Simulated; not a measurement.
**Sn2F3: balancing the decomposition**

Computed with DFT PBE+D3(BJ), scalar-relativistic, plane waves, PAW. Settings: cutoff 420 eV, Γ-centred meshes spaced at most about 0.3 Å⁻¹, and about 0.25 Å⁻¹ or finer for metals (2π included), Gaussian smearing. No spin polarisation.

Formation energies are uncorrected and refer to the elements' standard structures at the same level (F₂ as a molecule). The references include grey tin.

All energies are static (0 K, no zero-point motion). In Sn2F3 P-3m1 an odd number of electrons in the primitive cell allows no gap without spin; a larger cell or a magnetic state could open one. A magnetic state wasn't ruled out in cells without spin, among them Sn2F3 P-3m1.

A trial structure of Sn2F3 (reached from: close-packed anion layers stacked ABC; relaxed: space group P-3m1 (No. 164), a = 4.108 Å, c = 6.517 Å) has a formation energy of -1.729 eV/atom. At its composition the lowest mixture among the elements and 4 reference phases computed alike (others may be missing) consists of these:

```json
{"phase": "Sn (solid)", "source": "element", "ΔE_f (eV/atom)": "-0.035"}
{"phase": "SnF2 (P2_12_12_1)", "source": "Materials Project", "ΔE_f (eV/atom)": "-2.291"}
```

The lowest database cell of Sn (-0.035) lies slightly below the reference, hence the non-zero entry.

Task: Write the balanced decomposition and find its energy per atom, per formula unit and per mole of formula units.

Result: Balancing Sn and F gives 2 Sn2F3 → Sn + 3 SnF2. The left side holds 10 atoms, and the products take 1/10 (Sn) and 9/10 (SnF2) of them. The mixture therefore lies at 1/10 × (-0.035) + 9/10 × (-2.291) = -2.065 eV/atom. The reaction energy is -2.065 − (-1.729) = -0.336 eV/atom. Times 5 atoms that is -1.680 eV per Sn2F3, and times 96.485 it is -162 kJ per mole of Sn2F3. Decomposition is downhill, so the trial structure is unstable against this mixture.
